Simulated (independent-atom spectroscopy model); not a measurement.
**Ca₂CdPt₂: electron backscattering and penetration**

Material: Ca₂CdPt₂, density 8.643 g/cm³ (from a DFT-relaxed cell). Monte Carlo simulation with 6000 electron tracks, free-atom Dirac elastic cross sections and the Joy-Luo stopping power; no straggling, secondaries or channelling.

Beam tilt 0° from the normal.

| beam (keV) | backscatter coefficient | mean exit energy / beam energy | depth holding 99 % of tracks (nm) | median deposition depth (nm) | radius holding 90 % of exits (nm) |
| --- | --- | --- | --- | --- | --- |
| 5 | 0.41 | 0.73 | 140 | 40 | 67 |
| 25 | 0.43 | 0.75 | 1600 | 470 | 830 |
| 30 | 0.44 | 0.76 | 2100 | 610 | 1100 |

Run: 1.6 s of CPU time on 1 thread of Intel(R) Xeon(R) Processor @ 2.60GHz (shared host), peak memory 0.87 GiB.
